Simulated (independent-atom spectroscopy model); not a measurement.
X-ray reflectivity of WSe₂ / MoSe₂ / Si

Calculated: specular X-ray reflectivity by Parratt recursion with Névot-Croce roughness and Henke factors; no beam divergence or background; θ is the grazing angle of incidence, not 2θ. Photon energy 17479.3 eV; layers from the top.

```
layer  density (g/cm³)  thickness (nm)  roughness of its top (nm)
 WSe₂             8.14            5.36                       0.22
MoSe₂             6.63            6.72                       0.95
   Si             2.33       substrate                       0.47
```

(θ (°), log₁₀ R): (0.090, -0.04), (0.130, -0.12), (0.170, -0.35), (0.210, -1.12), (0.250, -1.66), (0.290, -1.58), (0.330, -2.00), (0.370, -2.93), (0.410, -2.70), (0.450, -2.59), (0.490, -2.96), (0.530, -3.53), (0.570, -3.21), (0.610, -3.14), (0.650, -3.46), (0.690, -4.00), (0.730, -3.79), (0.770, -3.68), (0.810, -3.92), (0.850, -4.35), (0.890, -4.23), (0.930, -4.10), (0.970, -4.27), (1.010, -4.62), (1.050, -4.62), (1.090, -4.50), (1.130, -4.61), (1.170, -4.89), (1.210, -4.95), (1.250, -4.86), (1.290, -4.93), (1.330, -5.14), (1.370, -5.24), (1.410, -5.19), (1.450, -5.24), (1.490, -5.40), (1.530, -5.51), (1.570, -5.51), (1.610, -5.54), (1.650, -5.66), (1.690, -5.77), (1.730, -5.80), (1.770, -5.83), (1.810, -5.92), (1.850, -6.02), (1.890, -6.07), (1.930, -6.11), (1.970, -6.19), (2.010, -6.28), (2.050, -6.34), (2.090, -6.39), (2.130, -6.46), (2.170, -6.54), (2.210, -6.61), (2.250, -6.66), (2.290, -6.73), (2.330, -6.80), (2.370, -6.87), (2.410, -6.94), (2.450, -7.00)

The reflectivity stays below one half from 0.17° on. Away from its ends the grid shows 8 minima deeper than 0.02 in log₁₀ R, and log₁₀ R is -7.0 at 2.45°.
